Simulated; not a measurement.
CaC2:
Space group C2/m (No. 12); a = 7.169 Å, b = 3.824 Å, c = 7.396 Å, α = γ = 90.00°, β = 107.03°

```tsv
atom	site	symmetry	x	y	z
Ca	4i	m	0.2032	0.0000	0.2465
C	4i	m	0.0792	0.0000	0.5642
C	4i	m	0.4517	0.0000	0.0580
```
(The calculation used a cell of 6 atoms; values per cell refer to that cell.)

Relaxed at zero pressure with DFT-r²SCAN with PAW potentials.

The volume is lowered by 3 % and shape and atoms relax at that volume. What pressure results, and how do the axes share the change?

1.9 GPa; a -0.9 %, b -1.2 %, c -0.9 %; the energy rises by 3 meV/atom.

The gap sampled on the k-mesh is 2.61 eV before. And after?

2.53 eV.

Give the new structure.


Space group C2/m (No. 12); a = 7.106 Å, b = 3.778 Å, c = 7.326 Å, α = γ = 90.00°, β = 107.04°

```tsv
atom	site	symmetry	x	y	z
Ca	4i	m	0.2011	0.0000	0.2463
C	4i	m	0.0799	0.0000	0.5646
C	4i	m	0.4504	0.0000	0.0577
```

The phase is kept; no other phase was compared at this pressure.

The workflow started from a Materials Project entry (that database holds measured and hypothetical structures alike); the Crystallography Open Database copy checked does not list it. COD files the formula under space group No. 2. Whether it is the stable phase at ambient conditions was not checked. The r²SCAN relaxation kept the symmetry of its start; its stability against distortions is not shown here.

Potentials: the later of the program's two PAW sets.
